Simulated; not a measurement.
Phonons of a relaxed structure of Sb by density-functional perturbation theory (low response-accuracy setting, no LO–TO term) at Γ and zone-boundary points with q components 0 or ½ of the primitive reciprocal vectors. These are PBE (plane waves to 420 eV, PAW, scalar-relativistic) values and carry that method's errors. Γ-centred k-mesh 14×14×14, Fermi–Dirac smearing 0.05 eV. The values are rounded to 5 cm⁻¹; in metals and narrow-gap cells they move by 10 % and more with mesh and smearing.

```xyz
2
Lattice="2.1873 1.2628 3.8463 -2.1873 1.2628 3.8463 0.0000 -2.5257 3.8463" Properties=species:S:1:pos:R:3 pbc="T T T"
Sb     0.0000     0.0000     2.6856
Sb     0.0000     0.0000     8.8533
```

Space group R-3m (No. 166), AFLOW prototype A_hR2_166_c (A7, as in As).

```tsv
q	wavenumbers (cm⁻¹; i marks imaginary)
Γ	0 (×3), 105 (×2), 145
L (½, 0, 0)	65, 75, 85, 135 (×2), 150
F (½, ½, 0)	45, 50, 60, 110, 120, 135
T (½, ½, ½)	50 (×2), 70, 145 (×2), 160
```

**Question.** What do these wavenumbers say about the structure?

**Answer.** No instability shows at these points (nothing beyond 15i cm⁻¹, the threshold used here). Other wavevectors were not sampled, so this does not prove stability.

No spin polarisation in the result.
